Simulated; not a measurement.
Values for one crystal, relaxed and computed with DFT-r²SCAN with PAW potentials; other levels are named.

| Item | Value |
|---|---|
| Volume per atom | 7.90 Å³ |
| Electronic character | metallic (no gap) |
| Density of states at the Fermi level | 0.70 states/eV per atom (mean over ±0.08 eV) |
| Bulk modulus (Birch–Murnaghan fit) | 322 GPa |
| Formation energy from the elements (no fitted shifts) | 0.86 eV/atom |
| Pressure derivative B′ | 4.4 |

Task: Which compound is it?
A) CoC, rock salt
B) Mo2C, Pbcn (Mo on 8d, C on 4c)
C) PtC, P-6m2 (Pt on 1a, C on 1d)
D) Zr2C, P4/nmm (Zr on 2a, Zr on 2c, C on 2c)

Result: A, CoC, rock salt

Space group Fm-3m (rock salt). The start of the workflow was typed in or built on a structure type; neither database checked (COD, Materials Project) lists it. Its standing as an ambient phase is unchecked. The r²SCAN relaxation kept the symmetry of its start; whether a distortion lowers the energy is not shown. Spin order of the final state: ferromagnetic, the only order run, not a proven ground state. The cell computed holds one magnetic atom, so no antiferromagnetic order was within reach. Its formation energy is positive at this level, so the cell may be metastable or incomplete. Other orbital occupations within this spin state were not tried. The references are the lowest solids computed at this level, not always the standard phases.

Potentials: the earlier of the program's two PAW sets.
